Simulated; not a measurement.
A bilayer cut from bulk CdI₂ (CdI2 type), in the bulk's stacking and in-plane cell, with 15 Å of vacuum. The upper layer (atoms 4 to 6) slides over the lower.

```xyz
6
Lattice="4.2420 0.0000 0.0000 2.1210 3.6737 0.0000 0.0000 0.0000 25.2852" Properties=species:S:1:pos:R:3 pbc="T T T"
I      4.2420     2.4491     7.4764
Cd     0.0000     0.0000     9.2162
I      2.1210     1.2246    10.9494
I      4.2420     2.4491    14.3358
Cd     0.0000     0.0000    16.0691
I      2.1210     1.2246    17.8088
```

In-plane vectors a = (4.242, 0.000) Å, b = (2.121, 3.674) Å, area 15.58 Å². The shift is x·a + y·b, and the map repeats with period 1 in x and y. Atoms relax along the normal only. γ = [E(shift) − E(0)] / area.

Method: PBE-D3(BJ) (plane waves to 420 eV, PAW, scalar-relativistic). k mesh 9×9×1 (Γ-centred), Fermi-Dirac smearing 0.05 eV. Energies are extrapolated to zero smearing. CdI2 was relaxed with its symmetry unable to fall. Spin-orbit coupling is left out, though I is heavy. γ is measured from zero shift.

### Question
Predict the γ (meV/Å²) at all points of the grid x = 0.000, 0.167, 0.333, 0.500, 0.667, 0.833 by y = 0.000, 0.167, 0.333, 0.500, 0.667, 0.833.

### Answer
γ (meV/Å²), with x across and y down:

| y \ x | 0.000 | 0.167 | 0.333 | 0.500 | 0.667 | 0.833 |
|---|---|---|---|---|---|---|
| 0.000 | 0.0 | 1.2 | 2.8 | 3.3 | 2.8 | 1.2 |
| 0.167 | 1.2 | 1.2 | 1.4 | 1.4 | 1.2 | 1.2 |
| 0.333 | 2.8 | 1.4 | 0.3 | 1.4 | 2.8 | 3.3 |
| 0.500 | 3.3 | 1.4 | 1.4 | 3.3 | 4.4 | 4.4 |
| 0.667 | 2.8 | 1.2 | 2.8 | 4.4 | 4.8 | 4.4 |
| 0.833 | 1.2 | 1.2 | 3.3 | 4.4 | 4.4 | 3.3 |

(The slope of γ gives the shear force per area between the displaced halves; near zero shift its curvature is an elastic stiffness.)
